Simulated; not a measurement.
Consider the following.

Ag2O:
```
CELL_PARAMETERS angstrom
      4.75658     0.00000     0.00000
      0.00000     4.75658     0.00000
      0.00000     0.00000     4.75658
ATOMIC_POSITIONS crystal
  Ag 0.75000 0.75000 0.75000
  Ag 0.75000 0.25000 0.25000
  Ag 0.25000 0.25000 0.75000
  Ag 0.25000 0.75000 0.25000
  O  0.00000 0.00000 0.00000
  O  0.50000 0.50000 0.50000
```

This is the r²SCAN-relaxed structure.

**Question.** All from plane-wave PAW r²SCAN, unless another level is named. Estimate the highest zone-centre frequency (without LO–TO term).

**Answer.** 16.46 THz.

**Question.** Predict the bulk modulus (Birch–Murnaghan fit).

**Answer.** 82.7 GPa.

Space group Pn-3m. The r²SCAN relaxation kept the symmetry of its start; of distortions, only those at the zone centre were tested. No spin polarisation was allowed.

Potentials: the later of the program's two PAW sets.
